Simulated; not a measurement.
HgI2 (space group P4_2/nmc)

```
CELL_PARAMETERS angstrom
      4.41365     0.00000     0.00000
      0.00000     4.41365     0.00000
      0.00000     0.00000    12.34450
ATOMIC_POSITIONS crystal
  Hg 0.00000 0.00000 0.50000
  Hg 0.50000 0.50000 0.00000
  I  0.50000 0.00000 0.14420
  I  0.50000 0.00000 0.64420
  I  0.00000 0.50000 0.35580
  I  0.00000 0.50000 0.85580
```

In this cell atom 4 (I, nearest neighbour Hg at 2.835 Å; its periodic images, 4.4 Å or more away, move with it) is moved by u·(0.707, 0.707, 0.000) + v·(0.000, 0.000, 1.000); the rest is frozen.

These are PBE-D3(BJ) (plane waves to 420 eV, PAW, scalar-relativistic) values and carry that method's errors. k mesh 6×6×3 (Γ-centred), Fermi-Dirac smearing 0.05 eV. The energy includes the smearing's −TS. HgI2 was relaxed with its symmetry unable to fall. Spin-orbit coupling is left out, though Hg and I are heavy. The zero of ΔE is the undisplaced structure. Axes are in Å.

Problem. What ΔE (meV/cell) does the calculation give at all points of the grid u = -0.430, -0.287, -0.143, 0.000, 0.143, 0.287, 0.430 by v = -0.430, -0.287, -0.143, 0.000, 0.143, 0.287, 0.430?

Solution. ΔE (meV/cell), with u across and v down:

```csv
v \ u,-0.430,-0.287,-0.143,0.000,0.143,0.287,0.430
-0.430,1021,707,515,450,515,707,1021
-0.287,584,368,235,191,235,368,584
-0.143,313,166,75,45,75,166,313
0.000,183,82,21,0,21,82,183
0.143,171,99,56,41,56,99,171
0.287,256,198,165,154,165,198,256
0.430,416,364,333,324,333,364,416
```

(A displaced cell: forces are minus the slopes of the energy, force constants its curvatures, and phonons follow from these.)
